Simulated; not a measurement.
InAgO₂ in space group R-3m (No. 166; In on 3b, Ag on 3a, O on 6c) at seven volumes, the unnamed program at the PBE level (PAW), shape and atoms relaxed at each. One row is withheld.

| V (Å³/atom) | P (GPa) |
|---|---|
| 13.960 | 12.07 |
| 14.420 | 7.39 |
| 14.880 | 3.41 |
| 15.340 | 0.00 |
| 15.800 | ? |
| 16.261 | -5.35 |
| 16.721 | -7.43 |

**Question.** Fit the shown pressures and predict the withheld one.

**Answer.** P = (3/2)B₀(x^(7/2) − x^(5/2))[1 + (3/4)(B′ − 4)(x − 1)] with x = (V₀/V)^(2/3). Least squares on the six rows gives V₀ = 15.341 Å³/atom, B₀ = 104 GPa, B′ = 4.35. At V = 15.800, x = 0.9805 and P = -2.88 GPa. The run itself gave -2.89 GPa.

The workflow started from a Materials Project entry (that database holds measured and hypothetical structures alike); the Crystallography Open Database files this formula in space group No. 166, but the cells were not matched. Whether it is the stable phase at ambient conditions was not checked. The cell was relaxed with PBE under the symmetry of its start; its stability against distortions is not shown here. The run is not spin-polarised.

Potentials: the later of the program's two PAW sets.
